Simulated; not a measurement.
**LaO₃ under compression: one row to predict**

It was reached by relaxing an invented guess, and it needn't be the stable form of this composition.

Computed with an electronic-structure code, DFT PBE, scalar-relativistic, plane waves, PAW. Cutoff 420 eV, Γ-centred 8×8×6 mesh (8-atom cell), Gaussian smearing of 0.10 eV, no spin polarisation.

```xyz
8
Lattice="4.1333 0.0000 0.0000 0.0000 4.2522 0.0000 0.0000 0.0000 6.3779" Properties=species:S:1:pos:R:3 pbc="T T T"
La    2.0667    2.1261    1.9943
La    0.0000    0.0000    4.3836
O     2.0667    0.0000    3.0803
O     0.0000    2.1261    3.2976
O     2.0667    2.7938    5.7695
O     0.0000    3.5844    0.6084
O     2.0667    1.4583    5.7695
O     0.0000    0.6678    0.6084
```

The cell was set to several volumes, with shape and atoms relaxed at each where symmetry leaves them free. Pressure is positive in compression, and energies count from the lowest row. No row has a gap on its mesh.

| row | V (Å³/atom) | P (GPa) | ΔE (meV/atom) |
| --- | --- | --- | --- |
| 1 | 12.331 | 15.22 | 70.4 |
| 2 | 12.751 | 10.32 | 36.8 |
| 3 | 13.171 | ? | ? |
| 4 | 13.592 | 2.77 | 3.7 |
| 5 | 14.012 | -0.01 | 0.0 |
| 6 | 14.432 | -2.27 | 2.7 |
| 7 | 14.853 | -4.21 | 11.1 |
| 8 | 15.413 | -6.23 | 29.6 |

Question: Find B = −V·ΔP/ΔV from rows 4 and 6 and from rows 1 and 2, and from the two its slope B′ and its value B0 at zero pressure.

Answer: Rows 4 and 6 give −(13.592 + 14.432)/2 × (-2.27 − (2.77))/(14.432 − 13.592) = 84.1 GPa at a mean pressure of 0.25 GPa. Rows 1 and 2 give −(12.331 + 12.751)/2 × (10.32 − (15.22))/(12.751 − 12.331) = 146.3 GPa at a mean pressure of 12.77 GPa. So B′ = (146.3 − 84.1)/(12.77 − (0.25)) = 4.97 and B0 = 84.1 − 4.97 × (0.25) = 82.9 GPa. A third-order Birch–Murnaghan fit to all the energies gives B0 = 84.2 GPa and B′ = 5.3.

Question: Estimate the pressure and energy of row 3.

Answer: From row 5, V0 = 14.012 × (1 + (-0.01)/82.9) = 14.010 Å³/atom. Murnaghan's form P = (B0/B′)·[(V0/V)^B′ − 1] gives (82.9/4.97) × [(14.010/13.171)^4.97 − 1] = 5.99 GPa; the computed pressure is 6.19 GPa, so the estimate is off by -0.20 GPa. The work of compression from row 4, with the mean of the two pressures, gives ΔE = 3.7 + (5.99 + 2.77)/2 × (13.592 − 13.171)/160.2 × 1000 = 15.2 meV/atom (1 eV/Å³ = 160.2 GPa); the computed value is 15.3 meV/atom.

The end has P2_1/m (No. 11) at a tolerance of 0.01 Å; the cell shown is made exact in the group found at 0.05 Å. All volumes keep the k mesh of the relaxed cell. A later test with randomly moved atoms came back to the same energy, though modes that don't fit the test's cell weren't probed.

Wall time of the runs with 8 atoms in the input, where recorded: PBE cell relaxation (2 runs), 61 s to 3.9 min each; PBE fixed-volume relaxation (7 runs), 2.8 to 5.3 min each. They ran on one thread of Intel Xeon Platinum 8375C (Ice Lake). Launch command: `dft run input.yaml --threads 1 --pin off --max-ram 2560MiB --backend cpu --events-out ev --progress --plain --runs-dir out`. The times give a sense of scale, and aren't a controlled comparison. The hosts were shared, so the times are rough. The program was a development build.
